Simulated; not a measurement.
Input:

Mg2Ge:
Space group Fm-3m (No. 225); a = 6.3669 Å, b = 6.3669 Å, c = 6.3669 Å, α = 90.00°, β = 90.00°, γ = 90.00°

```json
[
 {"atom": "Ge", "site": "4a", "symmetry": "m-3m", "x": "0.0000", "y": "0.0000", "z": "0.0000"},
 {"atom": "Mg", "site": "8c", "symmetry": "-43m", "x": "0.2500", "y": "0.2500", "z": "0.2500"}
]
```
(The calculation used a cell of 3 atoms; values per cell refer to that cell.)

This is the r²SCAN-relaxed structure.

Problem. All from DFT-r²SCAN with PAW potentials, unless another level is named. Estimate the Debye temperature from the elastic constants.

Solution. 469 K.

Problem. Give the highest zone-centre frequency (without LO–TO term).

Solution. 262 cm⁻¹.

Problem. Next, the elastic constants (relaxed ions, GPa)?

Solution. C11 = 124, C12 = 21.5, C44 = 48.4.

The cell was relaxed with r²SCAN under the symmetry of its start; of distortions, only those at the zone centre were tested.

Potentials: the later of the program's two PAW sets.
